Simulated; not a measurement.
HfO2 (fluorite, Fm-3m) at seven volumes, PBEsol (plane waves, PAW), scaled uniformly. One row is withheld.

| V (Å³/atom) | P (GPa) |
|---|---|
| 9.735 | 30.44 |
| 10.055 | 18.66 |
| 10.376 | 8.60 |
| 10.697 | 0.00 |
| 11.018 | -7.35 |
| 11.339 | ? |
| 11.660 | -19.01 |

Q: Fit the shown pressures and predict the withheld one.

A: P = (3/2)B₀(x^(7/2) − x^(5/2))[1 + (3/4)(B′ − 4)(x − 1)] with x = (V₀/V)^(2/3). Least squares on the six rows gives V₀ = 10.697 Å³/atom, B₀ = 265 GPa, B′ = 4.23. At V = 11.339, x = 0.9619 and P = -13.66 GPa. The run itself gave -13.63 GPa.

This is a known high-temperature phase of the composition, computed here at zero pressure and temperature. Symmetry was held in the PBEsol relaxation; whether a distortion lowers the energy is not shown. The run is not spin-polarised. Scalar-relativistic: spin–orbit coupling is off unless named, which matters more the heavier the elements.

Potentials: the earlier of the program's two PAW sets. The files were generated under PBE; for other functionals the program regenerates the frozen cores, and for LDA and PBEsol the local potential too.
